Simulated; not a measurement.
**Magnetic orders of NbVH₄**

Theory: DFT r2SCAN, scalar-relativistic, plane waves, PAW.

```yaml
crystal:
  lattice:
    - [3.11827, 0.00000, 0.00000]
    - [0.00000, 3.11827, 0.00000]
    - [0.00000, 0.00000, 4.40987]
  atoms:
    - { symbol: Nb, position: [0.00000, 0.00000, 0.00000] }
    - { symbol: V, position: [0.50000, 0.50000, 0.50000] }
    - { symbol: H, position: [0.50000, 0.00000, 0.72658] }
    - { symbol: H, position: [0.00000, 0.50000, 0.27342] }
    - { symbol: H, position: [0.50000, 0.00000, 0.27342] }
    - { symbol: H, position: [0.00000, 0.50000, 0.72658] }
```

```
plane-wave cutoff                               : 500 eV
Γ-centred k-mesh                                : 12×12×8
occupation rule                                 : Gaussian smearing, 0.1 eV
list of starting moments (μB, in atom order)    : 0 2 0 0 0 0
check for lower electronic states after the SCF : off
```

All runs keep this geometry, which isn't relaxed for the lowest state (largest force there 0.106 eV/Å, pressure -0.7 GPa) and needn't be a stable compound; relaxing each order can shift differences of a few meV. r2SCAN tends to overstate moments in metals, so a weak moment here may be absent in the real material. Site moments are spin moments in atom-centred spheres that scale with the neighbour distance. The states are those that the runs reached from these starts; a lower one can exist. No antiferromagnetic start is among these.

Starts tried: no spin; ferromagnetic. Which state comes out lowest, and what are the moments?

The lowest state is ferromagnetic, reached from the start “ferromagnetic”, with site moments (μB) Nb -0.17, V +1.01.

| start | ends | energy above lowest (meV/atom) | site moments (μB) | gap on mesh (eV) | P (GPa) |
| --- | --- | --- | --- | --- | --- |
| no spin | non-magnetic | 20.9 | none over 0.05 | metal | -4.2 |
| ferromagnetic | ferromagnetic | 0.00 | Nb -0.17, V +1.01 | metal | -0.7 |

Cost: 2 runs of about 2.6 core-minutes in all, on Arm Neoverse N1 (shared hosts).